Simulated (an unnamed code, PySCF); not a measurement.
A molecule has these computed properties:

```
Item                                                                                                                                                                                                 Result
-------------------------------------------------------------------------------------------------------------------------------------------------------------------------------------------  --------------
mean static polarisability (PBE/def2-TZVPD, PySCF; gas phase, geometry B3LYP-D3(BJ)/def2-TZVPD)                                                                                                  27.9 bohr³
dipole moment (PBE/def2-TZVPD, PySCF; gas phase, geometry PBE-D3(BJ)/def2-TZVPD)                                                                                                                     8.93 D
orbital gap (ωB97X/def2-TZVPD, PySCF; gas phase, geometry B3LYP-D3(BJ)/def2-TZVPD)                                                                                                                  8.78 eV
orbital gap (ωB97X/def2-TZVPD, PySCF; gas phase, geometry PBE-D3(BJ)/def2-TZVPD)                                                                                                                    8.77 eV
atomisation energy (CCSD(T)/CBS(def2-TZVPP,def2-QZVPP) + [CCSDT(Q) - CCSD(T)]/def2-QZVPP + [CCSDTQ - CCSDT(Q)]/def2-SVP, the unnamed code; electronic, to ground-state atoms. No spin-orbit coupling)  116.3 kcal/mol
dipole moment (ωB97X/def2-TZVPD, PySCF; gas phase, geometry PBE-D3(BJ)/def2-TZVPD)                                                                                                                   9.39 D
dipole moment (ωB97X/def2-TZVPD, PySCF; gas phase, geometry B3LYP-D3(BJ)/def2-TZVPD)                                                                                                                 9.38 D
mean static polarisability (ωB97X/def2-TZVPD, PySCF; gas phase, geometry B3LYP-D3(BJ)/def2-TZVPD)                                                                                                20.3 bohr³
orbital gap (PBE/def2-TZVPD, PySCF; gas phase, geometry B3LYP-D3(BJ)/def2-TZVPD)                                                                                                                    2.86 eV
```

Which substance is it?
(A) FRb (SMILES [F][Rb])
(B) F4Nb+ (SMILES [F][Nb+]([F])([F])[F])
(C) IRb (SMILES [Rb][I])
(D) ClRb (SMILES [Cl][Rb])

A, FRb (SMILES [F][Rb]). The others differ: IRb (SMILES [Rb][I]) has mean static polarisability 67.5 bohr³ (ωB97X/def2-TZVPD, PySCF) and mean static polarisability 83.0 bohr³ (PBE/def2-TZVPD, PySCF); ClRb (SMILES [Cl][Rb]) has mean static polarisability 38.3 bohr³ (ωB97X/def2-TZVPD, PySCF) and mean static polarisability 48.2 bohr³ (PBE/def2-TZVPD, PySCF); F4Nb+ (SMILES [F][Nb+]([F])([F])[F]) has orbital gap 6.94 eV (PBE/def2-TZVPD, PySCF; gas phase, geometry PBE0-D3(BJ)/def2-SVP) and mean static polarisability 32.3 bohr³ (ωB97X/def2-TZVPD, PySCF; gas phase, geometry PBE0-D3(BJ)/def2-SVP).

The unnamed code is a quantum-chemistry and plane-wave program.
